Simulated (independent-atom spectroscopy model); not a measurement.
## X-ray reflectivity of GaAs / MoSe₂ / Si

Model calculation of the specular X-ray reflectivity by Parratt recursion with Névot-Croce roughness and Henke factors; no beam divergence or background; θ is the grazing angle of incidence, not 2θ. Photon energy 10000 eV; layers from the top.

| layer | density (g/cm³) | thickness (nm) | roughness of its top (nm) |
| --- | --- | --- | --- |
| GaAs | 4.61 | 34.4 | 0.9 |
| MoSe₂ | 5.95 | 1.72 | 0.48 |
| Si | 2.33 | substrate | 0.57 |

```
θ (°)  log₁₀ R
 0.07    -0.01
 0.09    -0.01
 0.11    -0.01
 0.13    -0.01
 0.15    -0.02
 0.17    -0.02
 0.19    -0.03
 0.21    -0.05
 0.23    -0.18
 0.25    -1.12
 0.27    -0.76
 0.29    -1.63
 0.31    -1.51
 0.33    -1.29
 0.35    -1.75
 0.37    -2.78
 0.39    -1.85
 0.41    -1.77
 0.43    -2.25
 0.45    -3.69
 0.47    -2.34
 0.49    -2.14
 0.51    -2.42
 0.53    -3.66
 0.55    -3.02
 0.57    -2.52
 0.59    -2.56
 0.61    -3.11
 0.63    -4.52
 0.65    -3.04
 0.67    -2.80
 0.69    -3.00
 0.71    -3.78
 0.73    -3.93
 0.75    -3.21
 0.77    -3.12
 0.79    -3.41
 0.81    -4.28
 0.83    -3.90
 0.85    -3.44
 0.87    -3.43
 0.89    -3.79
 0.91    -4.51
 0.93    -4.02
 0.95    -3.70
 0.97    -3.75
 0.99    -4.13
 1.01    -4.64
 1.03    -4.20
 1.05    -3.97
```

The reflectivity stays below one half from 0.25° on. Away from its ends the grid shows 10 minima deeper than 0.02 in log₁₀ R, and log₁₀ R is -4.0 at 1.05°.
